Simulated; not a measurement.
The relaxed structure here is a generated cell of Pt: the first start was made by placing the elements on the sites of a structure type, and the end was not matched to a known phase here, so it may be hypothetical. Known forms of Pt include space group No. 225.

The end point of a relaxation of Pt. Space group P6/mmm (No. 191), AFLOW prototype A_hP1_191_a (A_f, as in Sn). All values below come from r2SCAN (plane waves to 500 eV, PAW, scalar-relativistic).

Space group P6/mmm (No. 191); a = b = 2.6696 Å, c = 2.6700 Å, α = β = 90.00°, γ = 120.00°

| atom | site | symmetry | x | y | z |
|---|---|---|---|---|---|
| Pt | 1a | 6/mmm | 0.0000 | 0.0000 | 0.0000 |

For Pt, the volume per atom comes out as 16.48 Å³ and the band gap is zero (metallic). The density of states at the Fermi level comes out as about 1.2 states/eV/atom (0.05 eV Fermi–Dirac broadening, 20×20×17 k-mesh). The shortest distances is Pt–Pt 2.67 Å and the k-mesh is 20×20×17.

The run was made without spin polarisation, so magnetic states were not tried.

The relaxation began in a disturbed two-atom cell with only inversion symmetry (P-1). Distortions that need a larger cell were not open to it, so the end can still be a saddle point.

It was reached from a disturbed copy of a Pm-3m (No. 221) cell (simple cubic type), against which it lies -0.33 eV/atom.
